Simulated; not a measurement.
A run. Input:

Input:
```yaml
crystal:
  lattice:
    - [0.0, 2.9975469608, 2.9975469608]
    - [2.9975469608, 0.0, 2.9975469608]
    - [2.9975469608, 2.9975469608, 0.0]
  atoms:
    - { symbol: Se, position: [0.75, 0.75, 0.75] }
    - { symbol: Mg, position: [0.0, 0.0, 0.0] }
kpoints:
  mp_grid: { grid: [8, 8, 8] }
hamiltonian:
  xc: pbe
  pseudopotentials: { kind: paw }
scf:
  occupations: { method: fixed }
elastic: { mode: relaxed_ion, stencil: two_point, amplitude: 0.005, f_tol: 0.0005 }
output: { polarization: {} }
```

Output (shortened):

```
Pseudopotential: Se, paw, valence charge 16
Pseudopotential: Mg, paw, valence charge 10
Functional definition: PBE
Crystal: 2 atoms, lattice volume = 53.868 Å³
Basis set: ecut = 420 eV, 1067 PW (Γ), exchange–correlation on 60×60×60 points (8 copies of the dense FFT grid, shifted against one another)
Bands: 17, of which v1, the nominal top of the filled ones, is band 13 counted from 1 (12 counted from 0)
Symmetry: 24 space group operations
Space group: F-43m (ITA 216), of the structure as read, at distance tolerance 3.8e-5 Å
k-points: 29 of 512 (time reversal used)
SCF 1 converged in 10 iterations: F = -7395.392408 eV  dr2 = 7.70e-16
Crystal: 2 atoms, lattice volume = 53.598 Å³
Basis set: ecut = 420 eV, 1049 PW (Γ), exchange–correlation on 60×60×60 points (8 copies of the dense FFT grid, shifted against one another)
Symmetry: 8 space group operations
k-points: 59 of 512 (time reversal used)
SCF 2 converged in 9 iterations: F = -7395.392162 eV  dr2 = 3.96e-14
Crystal: 2 atoms, lattice volume = 54.137 Å³
SCF 3 converged in 10 iterations: F = -7395.392172 eV  dr2 = 1.62e-15
Crystal: 2 atoms, lattice volume = 53.867 Å³
Basis set: ecut = 420 eV, 1063 PW (Γ), exchange–correlation on 60×60×60 points (8 copies of the dense FFT grid, shifted against one another)
Symmetry: 4 space group operations
k-points: 95 of 512 (time reversal used)
SCF 4 converged in 10 iterations: F = -7395.392238 eV  dr2 = 1.70e-15
relax step   1: F+E_penalty+E_count = -7395.39223820 eV  Δ(F+E_penalty+E_count) = +0.000e0 eV  max|allowed force component| = 2.562e-2 eV/Å  Δτ_max = 0.0000 Å  (10 SCF iters, accepted)
Crystal: 2 atoms, lattice volume = 53.867 Å³
SCF 5 converged in 8 iterations: F = -7395.392305 eV  dr2 = 8.99e-15
relax step   2: F+E_penalty+E_count = -7395.39230507 eV  Δ(F+E_penalty+E_count) = -6.687e-5 eV  max|allowed force component| = 5.690e-3 eV/Å  Δτ_max = 0.0021 Å  (8 SCF iters, accepted)
Crystal: 2 atoms, lattice volume = 53.867 Å³
SCF 6 converged in 7 iterations: F = -7395.392309 eV  dr2 = 2.86e-14
relax step   3: F+E_penalty+E_count = -7395.39230854 eV  Δ(F+E_penalty+E_count) = -3.470e-6 eV  max|allowed force component| = 4.167e-7 eV/Å  Δτ_max = 0.0006 Å  (7 SCF iters, accepted)
Crystal: 2 atoms, lattice volume = 53.867 Å³
SCF 7 converged in 10 iterations: F = -7395.392309 eV  dr2 = 6.47e-18
Crystal: 2 atoms, lattice volume = 53.867 Å³
SCF 8 converged in 10 iterations: F = -7395.392238 eV  dr2 = 1.85e-15
relax step   1: F+E_penalty+E_count = -7395.39223820 eV  Δ(F+E_penalty+E_count) = +0.000e0 eV  max|allowed force component| = 2.562e-2 eV/Å  Δτ_max = 0.0000 Å  (10 SCF iters, accepted)
Crystal: 2 atoms, lattice volume = 53.867 Å³
SCF 9 converged in 8 iterations: F = -7395.392305 eV  dr2 = 9.04e-15
relax step   2: F+E_penalty+E_count = -7395.39230507 eV  Δ(F+E_penalty+E_count) = -6.687e-5 eV  max|allowed force component| = 5.690e-3 eV/Å  Δτ_max = 0.0021 Å  (8 SCF iters, accepted)
Crystal: 2 atoms, lattice volume = 53.867 Å³
SCF 10 converged in 7 iterations: F = -7395.392309 eV  dr2 = 2.85e-14
relax step   3: F+E_penalty+E_count = -7395.39230854 eV  Δ(F+E_penalty+E_count) = -3.470e-6 eV  max|allowed force component| = 4.182e-7 eV/Å  Δτ_max = 0.0006 Å  (7 SCF iters, accepted)
Crystal: 2 atoms, lattice volume = 53.867 Å³
SCF 11 converged in 10 iterations: F = -7395.392309 eV  dr2 = 5.10e-18
SCF converged after 10 iterations
Free energy (F): -7395.392408 eV
Harris-Foulkes:  -7395.392408 eV  (|F-HF|=1.82e-12)
Internal energy: -7395.392408 eV  (E = F + TS)
E sigma→0 (E₀):  -7395.392408 eV
Fermi energy:    3.941059 eV
--- Per-component energies (eV) ---
  E_band       = -778.977911
  E_kinetic    = 195.287819
  E_local      = -4439.487238  (includes V_loc(G=0)·N_el)
  E_nonlocal   = -501.180358
  E_hartree    = 1955.599322
  E_xc         = -133.848241
  E_vxc        = -136.415592  (∫ρ·V_xc dr)
  E_paw        = -2203.367623  (= ΣΔE_a)
  E_vpaw       = 191.619396  (= ΣTr[D̂ρ^β])
  E_aug_tail   = -0.000580  (compensation charges beyond the density's cutoff)
  E_ewald      = -2268.395509
  E_smearing   =  0.000000  (= −TS)
  E_closure    =  0.000000  (closes the sum)
  Σ components = -7395.392408   (vs F -7395.392408, Δ=0.00e0)
--- Forces (eV/Å), atoms counted from 1 ---
  atom   1  Se     0.00000000     0.00000000     0.00000000
  atom   2  Mg     0.00000000     0.00000000     0.00000000
  max |Σ_I F_I| component: 1.62e-16 eV/Å
--- Stress (GPa, compression-positive) ---
        0.002744       0.000000       0.000000
        0.000000       0.002744       0.000000
        0.000000       0.000000       0.002744
  P = ⅓ Tr σ = 0.0027 GPa (0.027 kbar)
--- Band table (eV; the first three rows and the last of 29) ---
  k-point 0: bands = ["-70.4901", "-41.5710", "-41.5710", "-41.5710", "-41.5670", "-41.5670", "-37.2440", "-37.2440", "-37.2440", "-7.5885", "3.9411", "3.9411", "3.9411", "6.4846", "11.0109", "11.0109", "11.0109"]
  k-point 1: bands = ["-70.4901", "-41.5710", "-41.5710", "-41.5710", "-41.5670", "-41.5670", "-37.2442", "-37.2440", "-37.2440", "-7.5192", "3.1868", "3.8828", "3.8828", "7.2145", "10.8351", "11.1812", "11.1812"]
  k-point 2: bands = ["-70.4901", "-41.5709", "-41.5709", "-41.5708", "-41.5670", "-41.5670", "-37.2448", "-37.2441", "-37.2441", "-7.3418", "2.0218", "3.7521", "3.7521", "8.0221", "11.0134", "11.2718", "11.2718"]
  k-point 28: bands = ["-70.4901", "-41.5708", "-41.5707", "-41.5707", "-41.5670", "-41.5669", "-37.2453", "-37.2448", "-37.2446", "-6.8841", "1.5219", "2.1365", "2.6000", "9.1356", "10.9324", "11.3980", "11.6186"]
--- Elastic constants: 2 strain directions × 2 members + reference (group order 24) ---
  dense FFT box of the reference and of every strained cell: 30×30×30
  strains applied: 11, 23; error gains: componentwise 1.00 (the most a stress slope's error grows in a printed constant), spectral 1.73 (1 for all six strains …
  C = ∂σ_k/∂η_j (tension-positive GPa; Voigt order 11 22 33 23 13 12):
        57.326     38.797     38.797      0.000      0.000      0.000
        38.797     57.326     38.797      0.000      0.000      0.000
        38.797     38.797     57.326      0.000      0.000      0.000
         0.000      0.000      0.000     23.545      0.000      0.000
         0.000      0.000      0.000      0.000     23.545      0.000
         0.000      0.000      0.000      0.000      0.000     23.545
  reference stress σ⁰ (GPa):     -0.003     -0.003     -0.003      0.000      0.000      0.000
  moduli (Voigt/Reuss/Hill, GPa): K = 44.97/44.97/44.97   G = 17.83/14.56/16.20   E = 43.39   ν = 0.339
  mechanically stable: yes (min eigenvalue of sym C = 18.53 GPa)
  e, the proper piezoelectric tensor (elastic.mode: relaxed_ion; C/m²; rows x y z; Voigt order 11 22 33 23 13 12):
       0.00000    0.00000    0.00000   -0.17482    0.00000    0.00000
       0.00000    0.00000    0.00000    0.00000   -0.17482    0.00000
       0.00000    0.00000    0.00000    0.00000    0.00000   -0.17482
  ±, each entry's uncertainty from the finite density of the strings (C/m²), an estimate: the size of the correction for it that the entry includes:
       0.00000    0.00000    0.00000    0.00246    0.00000    0.00000
       0.00000    0.00000    0.00000    0.00000    0.00246    0.00000
       0.00000    0.00000    0.00000    0.00000    0.00000    0.00246
  strain η (Voigt 11):  stress-route row diagonal C_11 = 57.33 GPa, energy-path curvature d²(F+E_count+ΔE)/dδ²/Ω₀ = 57.38 GPa
         δ    σ_11 (GPa)             F (eV)   n_scf  n_hpsi   n_pw
    -5.000e-3      -0.2901       -7395.3921617       9   21870   1058   relax 0 steps, max|allowed force component| 6.25e-17 eV/Å
     5.000e-3       0.2831       -7395.3921718      10   25393   1067   relax 0 steps, max|allowed force component| 6.25e-17 eV/Å
  strain η (Voigt 23):  stress-route row diagonal C_44 = 23.55 GPa, energy-path curvature d²(F+E_count+ΔE)/dδ²/Ω₀ = 23.56 GPa
         δ    σ_23 (GPa)             F (eV)   n_scf  n_hpsi   n_pw
    -5.000e-3      -0.1177       -7395.3923085      10   31252   1063   relax 3 steps, max|allowed force component| 4.17e-7 eV/Å
     5.000e-3       0.1177       -7395.3923085      10   31242   1063   relax 3 steps, max|allowed force component| 4.18e-7 eV/Å
--- Formal polarisation (Berry phase): one branch of a lattice of values; only differences between neighbouring runs are physical ---
  axis  mesh            electronic          ionic      p = total  spread (rad)  least overlap  resolved gap  δp at fixed H ≤   (phases in cycles; p mod 2 …
  b1    8×8×8           0.50000000    12.00000000    12.50000000      0.039767         0.9006        2.5435           3.1e-6
  b2    8×8×8           0.50000000    12.00000000    12.50000000      0.039767         0.9006        2.5435           3.1e-6
  b3    8×8×8           0.50000000    12.00000000    12.50000000      0.039767         0.9006        2.5435           3.1e-6
  quantum along a1:   0.15739213 e/Å² =   252.169989 µC/cm²
  quantum along a2:   0.15739213 e/Å² =   252.169989 µC/cm²
  quantum along a3:   0.15739213 e/Å² =   252.169989 µC/cm²
  P = (  1.39116301,   1.39116301,   1.39116301) e/Å² = ( 2228.888869,  2228.888869,  2228.888869) µC/cm²  (mod the quanta)
```

Cost: very roughly 90 core-seconds on shared cores.

A made-up cell: these elements were put on the sites of a structure type; the Crystallography Open Database copy checked does not list it. COD files the formula under space group No. 225, so this cell is another polymorph or a model. Its standing as an ambient phase is unchecked. The cell was relaxed with PBE under the symmetry of its start; phonons on a q-mesh show no instability. Spin–orbit coupling is left out wherever it is not named.

Potentials: the later of the program's two PAW sets.

The program is a plane-wave DFT code.
